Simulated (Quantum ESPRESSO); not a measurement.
## Band energies of MoTe2 monolayer

```
CELL_PARAMETERS angstrom
      3.49193     0.00000     0.00000
     -1.74596     3.02410     0.00000
      0.00000     0.00000    16.60000
ATOMIC_POSITIONS crystal
  Mo 0.00000 0.00000 0.00000
  Te 0.66667 0.33333 0.10855
  Te 0.66667 0.33333 0.89145
```

norm-conserving PBE (Quantum ESPRESSO, 82 Ry, without SOC); path ΓMKΓ; energies in eV from the valence-band maximum.

```csv
k (1/Å),point,band 19,band 20,band 21,band 22,band 23,band 24,band 25,band 26
0.00,Γ,-1.64,-1.64,-0.84,-0.84,-0.56,3.26,3.26,3.56
0.12,,-1.74,-1.60,-0.90,-0.80,-0.56,3.06,3.26,3.30
0.23,,-2.02,-1.49,-1.06,-0.75,-0.57,2.63,2.65,3.18
0.46,,-2.79,-1.55,-1.09,-1.05,-0.76,1.65,2.26,2.46
0.58,,-3.26,-1.80,-1.31,-0.93,-0.84,1.49,2.12,2.45
0.81,,-3.45,-2.17,-1.62,-0.98,-0.39,1.62,1.66,3.07
0.92,,-3.39,-2.27,-1.68,-0.85,-0.25,1.56,1.76,3.30
1.04,M,-3.38,-2.31,-1.70,-0.78,-0.21,1.52,1.83,3.39
1.28,,-3.32,-2.62,-1.74,-1.66,-0.20,1.53,2.01,2.75
1.40,,-3.31,-2.85,-2.48,-1.69,-0.15,1.42,2.24,2.26
1.64,K,-3.92,-3.04,-2.93,-1.77,0.00,1.20,1.86,2.66
1.73,,-3.71,-3.03,-2.93,-1.74,-0.05,1.25,1.90,2.56
1.92,,-3.12,-2.97,-2.80,-1.48,-0.29,1.48,1.98,2.07
2.01,,-3.18,-2.91,-2.41,-1.28,-0.37,1.42,1.83,2.13
2.10,,-3.32,-2.81,-2.01,-1.08,-0.43,1.28,1.83,2.13
2.28,,-2.91,-2.37,-1.38,-0.75,-0.62,1.41,2.01,2.03
2.38,,-2.65,-1.97,-1.26,-0.67,-0.67,1.66,2.05,2.26
2.56,,-2.16,-1.44,-1.23,-0.67,-0.58,2.43,2.45,2.98
2.65,,-1.89,-1.55,-1.01,-0.74,-0.56,2.80,2.92,3.29
2.84,Γ,-1.64,-1.64,-0.84,-0.84,-0.56,3.26,3.26,3.56
```

The PBE gap is direct, 1.20 eV at K. The valence-band maximum lies 4.80 eV below the vacuum level.

Without spin-orbit coupling, band edges of such heavy elements can be off by tenths of an eV.

Geometry relaxed with PBEsol.
